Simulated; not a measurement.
InAs (zinc blende), relaxed and computed with several functionals (plane waves, PAW).

| functional | a (Å) | gap (eV) | B₀ by P(V) fit (GPa) |
|---|---|---|---|
| LDA | 6.026 | none | 60.0 |
| r²SCAN | ? | ? | ? |
| PBEsol | 6.087 | none | 55.6 |
| PBE | 6.186 | none | 48.4 |
| HSE06 | 6.108 | 0.36 | 58.3 |

Question: Complete the blanks.

Answer: 
- r²SCAN, a (Å): 6.108
- r²SCAN, gap (eV): 0.08
- r²SCAN, B₀ by P(V) fit (GPa): 57.2

All cells were relaxed under the symmetry of their starts (and spin orders); stability against distortions was not tested throughout. Scalar-relativistic: spin–orbit coupling is off unless named, which matters more the heavier the elements.

Potentials: the later of the program's two PAW sets.

The program is a plane-wave DFT code.
